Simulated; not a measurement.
Input and command of a plane-wave DFT calculation:

```yaml
crystal:
  lattice:
    - [8.704747623, 0.0, 0.0]
    - [-4.3523738115, 7.538532575, 0.0]
    - [0.0, 0.0, 4.5319793834]
  atoms:
    - { symbol: Mg, position: [0.6666666667, 0.3333333333, 0.25] }
    - { symbol: Mg, position: [0.3333333333, 0.6666666667, 0.75] }
    - { symbol: Mo, position: [0.8108276, 0.8367615974, 0.25], spin: 1.0 }
    - { symbol: Mo, position: [0.0259339974, 0.1891724, 0.25], spin: 1.0 }
    - { symbol: Mo, position: [0.1632384026, 0.9740660026, 0.25], spin: 1.0 }
    - { symbol: Mo, position: [0.1891724, 0.1632384026, 0.75], spin: 1.0 }
    - { symbol: Mo, position: [0.9740660026, 0.8108276, 0.75], spin: 1.0 }
    - { symbol: Mo, position: [0.8367615974, 0.0259339974, 0.75], spin: 1.0 }
    - { symbol: Se, position: [0.9512701036, 0.6274521522, 0.25] }
    - { symbol: Se, position: [0.6761820486, 0.0487298964, 0.25] }
    - { symbol: Se, position: [0.3725478478, 0.3238179514, 0.25] }
    - { symbol: Se, position: [0.0487298964, 0.3725478478, 0.75] }
    - { symbol: Se, position: [0.3238179514, 0.9512701036, 0.75] }
    - { symbol: Se, position: [0.6274521522, 0.6761820486, 0.75] }
basis:
  ecutwfc: 420
kpoints:
  mp_grid: { grid: [3, 3, 4] }
hamiltonian:
  xc: pbe
  dispersion: d3bj
scf:
  occupations: { method: gaussian, width: 0.1 }
  lower_state_search: "off"
output:
  forces: true
  stress: true
  eigenvalues: true
  populations: true
magnetization:
  spin_polarized: true
```

```bash
dft run input.yaml --threads 2 --pin off --max-ram 5120MiB --backend cpu --events-out ev --progress --plain --runs-dir out
```

Processor: Intel(R) Xeon(R) CPU @ 2.80GHz (Skylake/Cascade Lake), 2 threads, on a host shared with other jobs.

Estimate time, memory and problem size.

About 40 s on 2 threads of Intel(R) Xeon(R) CPU @ 2.80GHz (Skylake/Cascade Lake), on a shared host, peak memory 1.1 GiB. It solves 124 bands at 9 k points (the mesh reduced by symmetry) with about 5829 plane waves, in 20 SCF iterations.
